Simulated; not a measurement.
Relaxed-ion elastic tensor of LaCl3 in space group P6_3/m (No. 176; La on 2c, Cl on 6h) in GPa (Voigt order), LDA (plane waves, PAW); density 4.11 g/cm³, 24.78 Å³ per atom.

```
      1     2     3     4     5     6
-  ----  ----  ----  ----  ----  ----
1  55.1  23.3  34.0   0.0   0.0   0.0
2  23.3  55.1  34.0   0.0   0.0   0.0
3  34.0  34.0  81.2   0.0   0.0   0.0
4   0.0   0.0   0.0  29.7   0.0   0.0
5   0.0   0.0   0.0   0.0  29.7   0.0
6   0.0   0.0   0.0   0.0   0.0  15.9
```

Task: Is the crystal mechanically stable?

Result: Yes: the smallest eigenvalue of C is 15.9 GPa.

Task: Work out the Voigt, Reuss and Hill averages.

Result: K_V = 41.6, K_R = 38.7, K_H = 40.1; G_V = 21.7, G_R = 19.6, G_H = 20.7 GPa.

Task: Give Young's modulus, Poisson's ratio, Pugh's ratio and the universal anisotropy index.

Result: E = 9KG/(3K + G) = 52.9 GPa; ν = 0.28; K/G = 1.94 (ductile by the Pugh limit of 1.75); A_U = 5G_V/G_R + K_V/K_R − 6 = 0.61.

Task: Estimate the sound speeds and the Debye temperature.

Result: v_l = √((K + 4G/3)/ρ) = 4060 m/s, v_t = √(G/ρ) = 2240 m/s, mean 2500 m/s; Θ = (h/k)(3n/4πV)^(1/3) v_m = 255 K.

Task: Solve the Christoffel equation for the three sound speeds along x, y, z.

Result: Eigenvalues of C_ijkl n_j n_l equal ρv². In km/s, slowest first: x 1.97, 2.69, 3.66; y 1.97, 2.69, 3.66; z 2.69, 2.69, 4.45.

Task: How much does each axis shrink under pressure?

Result: Linear compressibilities β_i = Σ_j S_ij (j = 1 to 3): x 12, y 12, z 2.6 per TPa.

The workflow started from a Materials Project entry (that database holds measured and hypothetical structures alike); the Crystallography Open Database copy checked does not list it. Whether it is the stable phase at ambient conditions was not checked. The LDA relaxation kept the symmetry of its start; its stability against distortions is not shown here. Scalar-relativistic: spin–orbit coupling is off unless named, which matters more the heavier the elements.

Potentials: the later of the program's two PAW sets.
